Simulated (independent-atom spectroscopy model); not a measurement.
**TbMg₃: photoelectron survey**

Material: TbMg₃, density 3.966 g/cm³ (from a cell in the Crystallography Open Database). Simulated survey. Each area is atoms × Dirac-Hartree-Slater cross section × dipole angular factor (unpolarised light) × TPP-2M mean free path, with flat transmission and tabulated elemental binding energies, so there are no chemical shifts. The TPP-2M gap parameter is set to 0, which shortens the paths if the solid is an insulator. At this photon energy non-dipole terms are ignored and TPP-2M is extrapolated. Listed are full shells bound by more than 14 eV, with kinetic energy above 150 eV and area above 1 % of the strongest (a doublet is listed only if both partners pass the cuts on binding and kinetic energy, and then whole if its stronger partner passes 1 %); Auger lines and the 2s levels of N, O and F are left out, and shallow levels are bands in real solids.

Conditions: photon energy 5414.7 eV, 54.7° between source and analyser.

```csv
binding energy (eV),assignment,relative intensity
22.6,Tb 5p3/2,3.7
28.7,Tb 5p1/2,2.2
45.6,Tb 5s,2.5
88.6,Mg 2s,5.4
150.5,Tb 4d,31.1
284.1,Tb 4p3/2,27.4
322.4,Tb 4p1/2,15.2
396.0,Tb 4s,13.9
1241.1,Tb 3d5/2,83.8
1276.9,Tb 3d3/2,60.8
1303.0,Mg 1s,75.8
1611.0,Tb 3p3/2,100.0
1768.0,Tb 3p1/2,52.6
1968.0,Tb 3s,40.1
```
